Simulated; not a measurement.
## Property card for two-dimensional NiSb2Se4

NiSb₂Se₄:
```yaml
crystal:
  lattice:
    - [3.91308, 0.00000, 0.00000]
    - [-1.95654, 3.38883, 0.00000]
    - [0.00000, 0.00000, 46.00000]
  atoms:
    - { symbol: Se, position: [0.00000, 0.00000, 0.60443] }
    - { symbol: Sb, position: [0.66667, 0.33333, 0.42964] }
    - { symbol: Se, position: [0.66667, 0.33333, 0.52771] }
    - { symbol: Sb, position: [0.33333, 0.66667, 0.57036] }
    - { symbol: Se, position: [0.33333, 0.66667, 0.47229] }
    - { symbol: Ni, position: [0.00000, 0.00000, 0.50000] }
    - { symbol: Se, position: [0.00000, 0.00000, 0.39557] }
```
The run is spin-polarised; directions of the spins, atom by atom: 0 0 0 0 0 ↑ 0.
Free-standing layer in the xy plane with vacuum along z and no interaction between images.

Method: DFT-r²SCAN+D4 with PAW potentials. Lattice and atoms are relaxed at this level; other levels are named.

Structure:

| Quantity | Result |
|---|---|
| In-plane lattice | a = 3.913 Å |
| Distance between the outermost nuclei | 9.61 Å |

Electronic structure:

| Property | Result |
|---|---|
| Band gap | 0.51 eV (nearly direct: the direct gap is 0.53 eV) |
| Valence-band maximum | on the K–Γ line, 51 % of the way from K |
| Conduction-band minimum | off the standard path, at k = (-0.107, 0.323, 0.000) |
| Ionisation potential (Kohn–Sham) | 4.86 eV |
| Electron affinity (Kohn–Sham) | 4.35 eV |
| Electron effective mass, in the valley off the standard path, at k = (-0.107, 0.323, 0.000) | 0.48 along x, 0.67 along y (mₑ) |
| Hole effective mass, in the valley on the K–Γ line, 51 % of the way from K | 0.24 along x, 0.55 along y (mₑ), for the valley at k = (0.164, 0.164, 0.000); x and y are not its principal axes, so these are not its lightest and heaviest masses |

Magnetism:

| Property | Result |
|---|---|
| Magnetic order | ferromagnetic |
| Net moment | 0.29 μB per atom |

Charges:

| Quantity | Value |
|---|---|
| Bader charges | Se -0.73 to -0.61, Sb +1.01, Ni +0.67 e |

Space group P-3m1 (MnBi2Te4-type). The layer was typed in or built on a layer type; whether it exists free-standing was not checked. The r²SCAN+D4 relaxation kept the symmetry of its start; its stability against distortions is not shown here. Spin order of the final state: ferromagnetic, the only order run, not a proven ground state. The cell computed holds one magnetic atom, so no antiferromagnetic order was within reach. Other orbital occupations within this spin state were not tried. No Hubbard U is applied. Spin–orbit coupling is left out wherever it is not named.

Potentials: the later of the program's two PAW sets.
